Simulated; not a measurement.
## CmCl3: converged, but where?

We look at CmCl3: an experimental structure (space group P6_3/m), with 8 atoms per cell. Source: COD entry 4031518, which need not be the ambient phase.

Theory: DFT, PBE+U, PAW, plane waves, scalar-relativistic.

```yaml
crystal:
  lattice:
    - [7.37429951, 0.0, 0.0]
    - [-3.68714975, 6.38633071, 0.0]
    - [0.0, 0.0, 4.185]
  atoms:
    - { symbol: Cm, position: [0.33333333, 0.66666667, 0.25] }
    - { symbol: Cm, position: [0.66666667, 0.33333333, 0.75], spin: 7.0 }
    - { symbol: Cl, position: [0.3882, 0.3018, 0.25] }
    - { symbol: Cl, position: [0.0864, 0.3882, 0.75] }
    - { symbol: Cl, position: [0.6982, 0.0864, 0.25] }
    - { symbol: Cl, position: [0.6118, 0.6982, 0.75] }
    - { symbol: Cl, position: [0.9136, 0.6118, 0.25] }
    - { symbol: Cl, position: [0.3018, 0.9136, 0.75] }
magnetization:
  spin_polarized: true
hamiltonian:
  xc: pbe
  pseudopotentials: { kind: paw }
  hubbard: { sites: [{ species: Cm, l: f, u_eff: 3.2 }] }
basis:
  ecutwfc: 420
kpoints:
  mp_grid: { grid: [3, 3, 5] }
scf:
  occupations: { method: fermi_dirac, width: 0.05 }
  lower_state_search: "off"
output:
  forces: true
  stress: true
  write_density: true
  write_potential: true
  elf: true
  volumetric_format: npy
```

Launched as:
```sh
dft run input.yaml --threads 2 --pin off --max-ram 5120MiB --backend cpu --events-out ev --progress --plain --runs-dir out
```

Wall time and machine: 42 s on 2 threads of Arm Neoverse V1 (shared host), peak memory 0.55 GiB.

The end of the output:

```
SCF converged after 28 iterations
Magnetization: 8.0000 μB (43.0000 up, 35.0000 down)
Absolute magnetization: 8.1170 μB (∫|ρ↑−ρ↓|, with the PAW one-centre terms)
Spin contamination: 0.0144 ħ² per cell (⟨S²⟩ above its minimum at these occupations)
Per-site moments (μB) at R_I (Å): [(0.9519, 1.1791), (6.7763, 1.1791), (-0.0081, 1.1791), (0.0022, 1.1791), (-0.0081, 1.1791), (0.0022, 1.1791), (-0.0081, 1.1791), (0.0022, 1.1791)]
Free energy (F): -38875.546335 eV
Harris-Foulkes:  -38875.546335 eV  (|F-HF|=8.20e-8)
Internal energy: -38875.477813 eV  (E = F + TS)
E sigma→0 (E₀):  -38875.512074 eV
Entropy (-TS):   -0.068521 eV (-8.565 meV/atom)
Fermi energy:    6.862062 eV
--- Forces (eV/Å), atoms counted from 1 ---
  atom   1  Cm    -0.00000000     0.00000000     0.00000000
  atom   2  Cm    -0.00000000    -0.00000000     0.00000000
  atom   3  Cl    -0.12270510     0.03234742     0.00000000
  atom   4  Cl     0.09158901     0.08336987     0.00000000
  atom   5  Cl     0.03333887    -0.12243944     0.00000000
  atom   6  Cl    -0.11799493     0.03763347     0.00000000
  atom   7  Cl     0.08936624     0.09009203     0.00000000
  atom   8  Cl     0.02640592    -0.12100335     0.00000000
--- Stress (GPa, compression-positive) ---
        1.319704       0.000009       0.000000
       -0.000009       1.319704       0.000000
        0.000000       0.000000       1.685534
  P = ⅓ Tr σ = 1.4416 GPa (14.416 kbar)
```

Spin–orbit coupling is left out, so orbital moments of the f shell are missing. A static U favours moments and orbital order; the result depends on U and need not be the measured state.

Site moments are taken inside atomic spheres and don't add up to the total.

Eigenvalues of the Hubbard occupation matrices: Cm1 up 0.03 0.04 0.04 1.00 1.00 1.00 1.00, down 0.03 0.04 0.04 0.53 0.53 1.00 1.00; Cm2 up 1.00 1.00 1.00 1.00 1.00 1.00 1.00, down 0.01 0.01 0.02 0.02 0.02 0.02 0.02.

Would you trust this as the ground state? If a lower solution is known, describe it.

No. A state 854 meV/atom (6.834 eV per cell) lower exists in this cell: ferromagnetic, site moments Cm1 6.78, Cm2 6.78 μB, total 14.00 μB per cell, a gap of 4.06 eV on the k-mesh. It was reached from: parallel moments, default search for lower states [Cm1 7.00, Cm2 7.00 μB]; spin on, no moments given (the program may seed its own), plain SCF. Its occupation eigenvalues are Cm1 up 1.00 1.00 1.00 1.00 1.00 1.00 1.00, down 0.01 0.01 0.02 0.02 0.02 0.02 0.02; Cm2 up 1.00 1.00 1.00 1.00 1.00 1.00 1.00, down 0.01 0.01 0.02 0.02 0.02 0.02 0.02. The wrong state matters: the pressure is 2.2 GPa there against 1.4 GPa here, and forces differ by up to 0.18 eV/Å (largest force 0.08 there, 0.13 eV/Å here). Signs that this run gave and the runs to the lower state didn't: a negative reading of the dielectric operator (it may be a saddle point). States within about 5 meV/atom are too close for this mesh, smearing and search to settle their order. “Lowest” means lowest among the runs made in this cell.
